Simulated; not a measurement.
Al₂O₃:
```cif
data_Al8O12
_chemical_formula_sum 'Al8 O12'
_space_group_name_H-M_alt 'Cc'
_space_group_IT_number 9
_space_group_name_Hall 'C -2yc'
_cell_length_a 9.70440
_cell_length_b 5.48410
_cell_length_c 5.64309
_cell_angle_alpha 90.000
_cell_angle_beta 122.980
_cell_angle_gamma 90.000
loop_
_atom_site_label
_atom_site_type_symbol
_atom_site_symmetry_multiplicity
_atom_site_Wyckoff_symbol
_atom_site_fract_x
_atom_site_fract_y
_atom_site_fract_z
_atom_site_occupancy
Al1 Al 4 a 0.08266 0.07629 0.51738 1
Al2 Al 4 a 0.24374 0.55627 0.49257 1
O1 O 4 a 0.16297 0.14254 0.88505 1
O2 O 4 a 0.37266 0.49572 0.36412 1
O3 O 4 a 0.09646 0.33706 0.36592 1
```
(The calculation used a cell of 10 atoms; values per cell refer to that cell.)

Relaxed at zero pressure with r²SCAN (plane waves, PAW).

Q: The volume is lowered by 9 % and shape and atoms relax at that volume. What pressure results, and how do the axes share the change?

A: 8.0 GPa; a -5.8 %, b -0.9 %, c -1.1 %; the energy rises by 30 meV/atom.

Q: The gap sampled on the k-mesh is 4.75 eV before. And after?

A: 4.89 eV.

Q: Give the new structure.

A: 
Space group Cc (No. 9); a = 9.1403 Å, b = 5.4357 Å, c = 5.5786 Å, α = γ = 90.00°, β = 124.19°

```tsv
atom	site	symmetry	x	y	z
Al	4a	1	0.0891	0.0851	0.5115
Al	4a	1	0.2404	0.5672	0.4871
O	4a	1	0.1816	0.1221	0.8884
O	4a	1	0.3746	0.4726	0.3678
O	4a	1	0.0728	0.3666	0.3703
```

The phase is kept; no other phase was compared at this pressure.

The start of the workflow was typed in or built on a structure type; neither database checked (COD, Materials Project) lists it. It is not the phase usual at ambient conditions (space group No. 167). The r²SCAN relaxation kept the symmetry of its start; whether a distortion lowers the energy is not shown.

Potentials: the earlier of the program's two PAW sets. The files were generated under PBE; for other functionals the program regenerates the frozen cores, and for LDA and PBEsol the local potential too.
